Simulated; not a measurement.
Question: Each is relaxed and computed with r²SCAN (plane waves, PAW). Which is the only metal?
A. LaSiRu, P4/nmm (La on 2c, Si on 2c, Ru on 2a)
B. BaCuSF, P4/nmm (Ba on 2c, Cu on 2b, S on 2c, F on 2a)
C. SiO2, P6_322 (Si on 4f, O on 6g, O on 2c)
D. SiC, 6H polytype

Answer: A, LaSiRu, P4/nmm (La on 2c, Si on 2c, Ru on 2a). LaSiRu: metal; SiO2: gap 6.17 eV (indirect); BaCuSF: gap 1.86 eV (direct); SiC: gap 2.39 eV (indirect). Not the usual ambient phase: SiO2, P6_322 (Si on 4f, O on 6g, O on 2c). 6H is one of the common polytypes of SiC at ambient conditions. Standing as an ambient phase not checked: LaSiRu, P4/nmm (La on 2c, Si on 2c, Ru on 2a); BaCuSF, P4/nmm (Ba on 2c, Cu on 2b, S on 2c, F on 2a). All cells were relaxed under the symmetry of their starts (and spin orders); stability against distortions was not tested throughout. Rows with no word on spin ran without spin polarisation. Spin–orbit coupling is left out wherever it is not named.

Potentials: the later of the program's two PAW sets.
